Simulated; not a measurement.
# RaTe in the CsCl-type structure

Method: r²SCAN, scalar-relativistic; no spin polarisation; PAW, 600 eV, 6×6×6 k-mesh, Gaussian smearing of 0.05 eV; PAW files: the program's generated set soft_2.

```
Ra Te
1.0
     4.34546    0.00000    0.00000
     0.00000    4.34546    0.00000
     0.00000    0.00000    4.34546
Ra Te
1 1
Direct
  0.00000 0.00000 0.00000
  0.50000 0.50000 0.50000
```

This is a trial structure: the heavier alkaline earths' oxides and chalcogenides take the rock-salt structure.

Cell and atoms are those of this level's equilibrium.

Elastic constants come from the stress of slightly strained cells with relaxed atoms, in GPa, Voigt order xx, yy, zz, yz, xz, xy in the Cartesian frame of the vectors above.

```
78.3  8.9  8.9  0.0  0.0  0.0
 8.9 78.3  8.9  0.0  0.0  0.0
 8.9  8.9 78.3  0.0  0.0  0.0
 0.0  0.0  0.0 10.1  0.0  0.0
 0.0  0.0  0.0  0.0 10.1  0.0
 0.0  0.0  0.0  0.0  0.0 10.1
```

Problem. Work out the Voigt, Reuss and Hill moduli.

Solution. Voigt: K = (C11 + C22 + C33 + 2(C12 + C13 + C23))/9 = 32 GPa, G = (C11 + C22 + C33 − C12 − C13 − C23 + 3(C44 + C55 + C66))/15 = 19.9 GPa. Reuss, from the compliances S = C⁻¹: K = 32 GPa, G = 14.1 GPa. Hill means: K = 32 GPa, G = 17.0 GPa.

Problem. And Young's modulus, Poisson's ratio, Pugh's ratio and the anisotropy?

Solution. E = 9KG/(3K + G) = 43 GPa, ν = (3K − 2G)/(6K + 2G) = 0.27, K/G = 1.88 (over the 1.75 that Pugh's rule, made for metals, takes as the line between brittle and ductile), universal anisotropy index 5G_V/G_R + K_V/K_R − 6 = 2.1. The eigenvalues of C are 10.1, 10.1, 10.1, 69, 69, 96 GPa, all positive.

Problem. What sound velocities and Debye temperature follow for a polycrystal?

Solution. With a density of 7.156 g/cm³ (mean mass 176.8 u, 41.03 Å³/atom), K = 32.0 and G = 17.00 GPa from the unrounded constants, v_l = √((K + 4G/3)/ρ) = 2760 m/s and v_t = √(G/ρ) = 1540 m/s. The mean [(1/v_l³ + 2/v_t³)/3]^(−1/3) is 1720 m/s, and θ_D = (ħ/k_B)(6π²/V)^(1/3) v_m ≈ 148 K, with V the volume an atom. This is the low-temperature, elastic estimate.

For a cubic crystal three numbers say it all: C11 = 78.3, C12 = 8.9, C44 = 10.1 GPa. K = (C11 + 2C12)/3 = 32.0 GPa. The two shear moduli are C44 and C′ = (C11 − C12)/2 = 34.7 GPa, so Zener's ratio C44/C′ is 0.29: the crystal is stiffest along ⟨100⟩ and softest along ⟨111⟩. The Cauchy pressure C12 − C44 is -1.2 GPa; pair forces would make it zero if every atom sat on a centre of inversion, as here.

The equation of state, an independent route, gives B0 = 32 GPa, against 32 GPa here.

It ran for 33 s on 2 threads of Arm Neoverse V2, with other jobs on the host, peak memory 0.86 GiB.

No spin–orbit coupling, a notable omission for heavy elements.
